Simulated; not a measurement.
Si:
```
Si
1.0
    2.69608     0.00000     0.00000
   -1.34804     2.33488     0.00000
    0.00000     0.00000     4.43023
Si
2
Direct
  0.33333   0.66667   0.75000
  0.66667   0.33333   0.25000
```

Relaxed with the unnamed program at the PBEsol level (PAW). Indices refer to the conventional cell of P6_3/mmc, a = b = 2.6961 Å, c = 4.4302 Å, α = β = 90.00°, γ = 120.00°.

**Question.** Simulate the powder diffraction pattern (Ag Kα, λ = 0.560885 Å; lines above 1 %) up to 2θ = 30°.

**Answer.** Simulated powder pattern, Ag Kα, λ = 0.560885 Å (kinematic, ideal powder, no thermal factors, no anomalous dispersion; the 30 strongest lines at most, above 1 %, up to 2θ = 30°):

```csv
2θ (°),d (Å),I/Imax (%),hkl
13.80,2.335,24,(1 0 -1 0)
14.55,2.215,27,(0002)
15.61,2.066,100,(1 0 -1 1)
20.10,1.607,16,(1 0 -1 2)
24.01,1.348,19,(1 1 -2 0)
25.97,1.248,22,(1 0 -1 3)
27.80,1.167,3.0,(2 0 -2 0)
28.19,1.152,23,(1 1 -2 2)
28.77,1.129,16,(2 0 -2 1)
29.33,1.108,3.3,(0004)
```

The start of the workflow was typed in or built on a structure type; the Crystallography Open Database copy checked does not list it. It is not the phase usual at ambient conditions (space group No. 227). The cell was relaxed with PBEsol under the symmetry of its start; whether a distortion lowers the energy is not shown.

Potentials: the earlier of the program's two PAW sets. The files were generated under PBE; for other functionals the program regenerates the frozen cores, and for LDA and PBEsol the local potential too.
